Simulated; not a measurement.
Here is the system:

HfO$_{2}$:
```cif
data_Hf2O4
_chemical_formula_sum 'Hf2 O4'
_space_group_name_H-M_alt 'P 1'
_space_group_IT_number 1
_cell_length_a 4.83816
_cell_length_b 4.83816
_cell_length_c 3.22031
_cell_angle_alpha 90.000
_cell_angle_beta 90.000
_cell_angle_gamma 90.000
loop_
_space_group_symop_operation_xyz
  'x, y, z'
loop_
_atom_site_label
_atom_site_type_symbol
_atom_site_fract_x
_atom_site_fract_y
_atom_site_fract_z
_atom_site_occupancy
Hf1 Hf 0.00000 0.00000 0.00000 1
Hf2 Hf 0.50000 0.50000 0.50000 1
O1 O 0.19492 0.80508 0.50000 1
O2 O 0.80508 0.19492 0.50000 1
O3 O 0.69492 0.69492 0.00000 1
O4 O 0.30508 0.30508 0.00000 1
```

This is the r²SCAN-relaxed structure.

**Question.** All from DFT-r²SCAN with PAW potentials, unless another level is named. Predict the Bader charges.

**Answer.** Hf +2.75, O -1.38 e.

Space group P4_2/mnm (rutile). The workflow started from a Materials Project entry (that database holds measured and hypothetical structures alike); the Crystallography Open Database copy checked does not list it. It is not the phase usual at ambient conditions (space group No. 14). Symmetry was held in the r²SCAN relaxation; its stability against distortions is not shown here. No spin polarisation was allowed. Spin–orbit coupling is left out wherever it is not named.

Potentials: the later of the program's two PAW sets.
